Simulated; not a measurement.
# CmTe2 (fluorite structure)

Level of theory: DFT, PBEsol, scalar-relativistic, collinear spin; plane waves to 420 eV with PAW datasets, 8×8×8 k-mesh, Gaussian smearing of 0.05 eV; PAW files: the program's generated set soft_2.

```
Cm Te
1.0
     0.00000    3.65597    3.65597
     3.65597    0.00000    3.65597
     3.65597    3.65597    0.00000
Cm Te
1 2
Direct
  0.00000 0.00000 0.00000
  0.25000 0.25000 0.25000
  0.75000 0.75000 0.75000
```

The structure was built from a prototype; whether the compound forms in it isn't claimed.

Magnetic state: ferromagnetic, site spin moments Cm 6.58; Te -0.19 μB.

The run above is the reference. The same cell was run again with other input settings; several of them aren't fit for production, so the rows show the settings' effect and aren't properties of the material.

| keys changed | outcome | ΔE (meV/atom) | P (GPa) | gap on the mesh (eV) | cell moment (μB) | largest force component (eV/Å) | SCF iterations | rough core-seconds | new warnings |
| --- | --- | --- | --- | --- | --- | --- | --- | --- | --- |
| none (reference) | converged | 0.0 | 0.0 | metal | 6.26 | 0.000 | – | – | – |
| accuracy: "high" | converged | 0.0 | 0.0 | metal | 6.26 | 0.000 | 17 | 40 | given moment on shells |

ΔE is the energy with the smearing extrapolated to zero. It is left out where the change alters the Hamiltonian or the spin treatment. The varied runs start from atomic densities (corrected by the program's trained start where that serves), with the default search for lower states unless a row changes it, while the reference went on from a saved state, so a magnet may end in another state whatever the setting.

(1) What happens with these changes: scf.n_extra_bands: 1; kpoints.mp_grid.shift: [0.5, 0.5, 0.5]?

Answer:

(1) outcome refused, SCF iterations 0, rough core-seconds 0.3. Message: inconsistent input (scf.n_extra_bands): n_bands = 26 cannot host the net starting moment |Σ_I m_I| = 6.0000 μB: with N_el = 50 the majority spin channel must hold (N_el + |M|)/2 = 28.0000 electrons at no more than one per band — at least 28 bands (26 bands cap the reachable moment at 2·n_bands − N_el = 2.0000 μB); …

1 further run (cut off, refused for memory, with changed atoms or starts, or in doubt) is left out.

Of the reference: Without a U the 5f levels of Cm lie too near the Fermi level, so their share of the states there, and what hangs on it, is overstated. These numbers lack spin–orbit coupling. The run wasn't fully tested for a lower electronic state. Site moments are of spin, integrated over atomic spheres. No antiparallel order was tried.

Hardware for the timed run behind this: 4 threads of Arm Neoverse N1. The machine was shared with other jobs. The program was a development build.
